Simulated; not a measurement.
Problem. Each is relaxed and computed with plane-wave PAW PBE. Which is the only metal?
A) GeS, Pnma (Ge on 4c, S on 4c)
B) GeSe, Pnma (Ge on 4c, Se on 4c)
C) TaGe2, P6/mmm (Ta on 1a, Ge on 2d)
D) SiGe, R-3m (Si on 6c, Ge on 6c)

Solution. C, TaGe2, P6/mmm (Ta on 1a, Ge on 2d). TaGe2: metal; SiGe: gap 0.38 eV (indirect); GeS: gap 1.24 eV (direct); GeSe: gap 0.86 eV (indirect). Constructed cells (a structure type filled with these elements, in neither database checked): TaGe2, P6/mmm (Ta on 1a, Ge on 2d). Typed or built starts, not in the databases checked: SiGe, R-3m (Si on 6c, Ge on 6c). Weakly bound layers, chains or molecules computed without a dispersion correction, so cells and soft constants are ill determined: GeS, Pnma (Ge on 4c, S on 4c); GeSe, Pnma (Ge on 4c, Se on 4c). All cells were relaxed under the symmetry of their starts (and spin orders); stability against distortions was not tested throughout. Rows with no word on spin ran without spin polarisation. Spin–orbit coupling is left out wherever it is not named.

Potentials: the earlier of the program's two PAW sets.
